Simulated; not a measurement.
InPt3 (Cu3Au type), relaxed and computed with several functionals (plane waves, PAW).

```csv
functional,a (Å),ΔH_f (eV/atom)
LDA,(withheld),(withheld)
r²SCAN,4.014,-0.44
PBEsol,3.993,-0.38
```

### Question
What belongs in the gaps?

### Answer

- LDA, a (Å): 3.964
- LDA, ΔH_f (eV/atom): -0.38

Standing as an ambient phase not checked: InPt3, Cu3Au type. All cells were relaxed under the symmetry of their starts (and spin orders); stability against distortions was not tested throughout. Rows with no word on spin ran without spin polarisation. Spin–orbit coupling is left out wherever it is not named.

Potentials: the later of the program's two PAW sets.

The program is a plane-wave DFT code.

Formation energies count from the lowest solids of the elements computed at the same level, not from gases.
